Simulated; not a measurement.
Property card for CaC2

CaC2:
```cif
data_C4Ca2
_chemical_formula_sum 'Ca2 C4'
_space_group_name_H-M_alt 'I4/mmm'
_space_group_IT_number 139
_space_group_name_Hall '-I 4 2'
_cell_length_a 3.89029
_cell_length_b 3.89029
_cell_length_c 6.39139
_cell_angle_alpha 90.000
_cell_angle_beta 90.000
_cell_angle_gamma 90.000
loop_
_atom_site_label
_atom_site_type_symbol
_atom_site_symmetry_multiplicity
_atom_site_Wyckoff_symbol
_atom_site_fract_x
_atom_site_fract_y
_atom_site_fract_z
_atom_site_occupancy
Ca1 Ca 2 a 0.00000 0.00000 0.00000 1
C1 C 4 e 0.00000 0.00000 0.40140 1
```
(The calculation used a cell of 3 atoms; values per cell refer to that cell.)

Space group I4/mmm (No. 139), MoSi2 or CaC2 type; conventional cell a = 3.890 Å, b = 3.890 Å, c = 6.391 Å, α = 90.00°, β = 90.00°, γ = 90.00°.

Method: PBE (plane waves, PAW). The cell and atoms are relaxed at this level. Other levels are named where they apply.

### Cell and energy

| Item | Value |
|---|---|
| Volume per atom | 16.12 Å³ |
| Density | 2.20 g/cm³ |
| Formation energy from the elements (no fitted shifts) | 0.013 eV/atom |

### Electronic structure

| Quantity | Result |
|---|---|
| Band gap | 1.36 eV (indirect) |
| Valence-band maximum | on the Γ–M line, 83 % of the way from Γ |
| Conduction-band minimum | at X (2 equivalent valleys) |
| Smallest direct gap on the standard path | 2.39 eV |
| Electron effective mass | 0.33, 0.36, 1.5 mₑ (principal values) |

### Mechanics

| Property | Value |
|---|---|
| Bulk modulus (Birch–Murnaghan fit) | 532 kbar |
| Pressure derivative B′ | 4.5 |

The workflow started from a Materials Project entry (that database holds measured and hypothetical structures alike); the Crystallography Open Database copy checked does not list it. COD files the formula under space group No. 2. Whether it is the stable phase at ambient conditions was not checked. Symmetry was held in the PBE relaxation; its stability against distortions is not shown here. The references are the lowest solids computed at this level, not always the standard phases.

Potentials: the later of the program's two PAW sets.
